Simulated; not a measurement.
BaTe:
```
CELL_PARAMETERS angstrom
      0.00000     3.52268     3.52268
      3.52268     0.00000     3.52268
      3.52268     3.52268     0.00000
ATOMIC_POSITIONS crystal
  Ba 0.00000 0.00000 0.00000
  Te 0.50000 0.50000 0.50000
```

Relaxed with HSE06 (plane waves, PAW). Indices refer to the conventional cell of Fm-3m, a = b = c = 7.045 Å, α = β = γ = 90.00°.

Task: Simulate the powder diffraction pattern (Ag Kα, λ = 0.560885 Å; lines above 1 %) up to 2θ = 30°.

Result: Simulated powder pattern, Ag Kα, λ = 0.560885 Å (kinematic, ideal powder, no thermal factors, no anomalous dispersion; the 30 strongest lines at most, above 1 %, up to 2θ = 30°):

| 2θ (°) | d (Å) | I/Imax (%) | hkl |
|---|---|---|---|
| 9.13 | 3.523 | 100 | (200) |
| 12.93 | 2.491 | 84 | (220) |
| 15.85 | 2.034 | 32 | (222) |
| 18.32 | 1.761 | 16 | (400) |
| 20.51 | 1.575 | 47 | (420) |
| 22.49 | 1.438 | 35 | (422) |
| 26.03 | 1.245 | 11 | (440) |
| 27.64 | 1.174 | 23 | (442)+(600) |
| 29.16 | 1.114 | 16 | (620) |

The cell was relaxed with HSE06 under the symmetry of its start. Scalar-relativistic: spin–orbit coupling is off unless named, which matters more the heavier the elements.

Potentials: the later of the program's two PAW sets.
